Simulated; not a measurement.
The elements of this relaxed trial crystal are hidden behind letters.

```
lattice vectors (Å)
   5.6753    0.0000    0.0000
   0.0000    5.6753    0.0000
   0.0000    0.0000    5.6753
fractional positions
X 0.5000 0.5000 0.5000
Z 0.0000 0.0000 0.0000
Q 0.5000 0.0000 0.0000
Q 0.0000 0.0000 0.5000
Q 0.0000 0.5000 0.0000
```

The calculation used an electronic-structure code, DFT PBE, scalar-relativistic, plane waves, PAW. Settings of the last relaxation (5-atom cell): 420 eV, 6×6×6 k points, Gaussian smearing of 0.10 eV, no spin polarisation.

* Space group: Pm-3m (No. 221)
* Conventional cell: a = 5.675 Å
* Volume per atom: 36.56 Å³
* Density: 5.21 g/cm³
* Formation energy: −1.00 eV/atom
* Gap on the 6×6×6 mesh of the 5-atom cell: 0 eV (a metal)

Energies are uncorrected and count from the elements' standard states at the same level.

Task: X is an s-block element of period 6, Z is a d-block element of period 6 and Q is a p-block element of period 4. Which elements are they?

Result: X = Cs, Z = Hg, Q = Br, so the formula is CsHgBr3, here in the cubic perovskite type. Density times volume gives a mean mass of 5.21 × 36.56/1.6605 = 114.7 u per atom, and this set has 114.6 u. Around Cs lie 12 Br at 4.01 Å; around Hg lie 6 Br at 2.84 Å; around Br lie 2 Hg at 2.84 Å, 4 Cs at 4.01 Å and 8 Br at 4.01 Å. Other sets within the hints have nearly the same mass, so mass alone doesn't settle it; this one was computed.

Spin–orbit coupling, which can matter for Hg, is left out. A structure relaxed within its symmetry needn't be a true minimum. Another cell of the same search, in Pmm2, lies 32 meV/atom lower, so this cell isn't the stable form at this level.

Run times: 3 of the runs behind this (PBE cell relaxation; inputs of 5 to 10 atoms) took 26 s to 5.3 min of wall time each, on one thread of Arm Neoverse V2. Launch command: `dft run input.yaml --threads 1 --pin off --max-ram 2560MiB --backend cpu --events-out ev --progress --plain --runs-dir out`. The hosts were shared, so the times are rough. The program was a development build.
